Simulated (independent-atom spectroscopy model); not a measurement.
HfCo: photoelectron survey

Material: HfCo, density 12.447 g/cm³ (from a cell in the Crystallography Open Database). Peak areas are calculated for a homogeneous solid (computed cross sections, dipole angular factors, TPP-2M paths, tabulated binding energies of the elements, no chemical shifts). The TPP-2M gap parameter is set to 0, which shortens the paths if the solid is an insulator. At this photon energy non-dipole terms are ignored and TPP-2M is extrapolated. Listed are full shells bound by more than 14 eV, with kinetic energy above 150 eV and area above 1 % of the strongest (a doublet is listed only if both partners pass the cuts on binding and kinetic energy, and then whole if its stronger partner passes 1 %); Auger lines and the 2s levels of N, O and F are left out, and shallow levels are bands in real solids.

Conditions: photon energy 2984.3 eV, 60° between source and analyser.

```csv
binding energy (eV),assignment,relative intensity
14.2,Hf 4f7/2,5.5
15.9,Hf 4f5/2,4.4
29.9,Hf 5p3/2,3.2
38.0,Hf 5p1/2,1.7
58.9,Co 3p3/2,3.0
59.9,Co 3p1/2,1.6
64.2,Hf 5s,1.7
101.0,Co 3s,3.2
211.5,Hf 4d5/2,27.1
220.0,Hf 4d3/2,19.5
380.7,Hf 4p3/2,21.5
438.2,Hf 4p1/2,10.5
538.0,Hf 4s,8.4
778.1,Co 2p3/2,20.6
793.2,Co 2p1/2,10.8
925.1,Co 2s,16.3
1662.0,Hf 3d5/2,100.0
1716.0,Hf 3d3/2,68.9
2107.0,Hf 3p3/2,38.8
2365.0,Hf 3p1/2,13.5
2601.0,Hf 3s,7.0
```

Q: How do the shares of the listed intensity compare with the atomic fractions?

A: Hf: 85.7 % of the intensity, 50.0 % of the atoms; Co: 14.3 % of the intensity, 50.0 % of the atoms. Subshell cross sections and mean free paths differ from peak to peak.
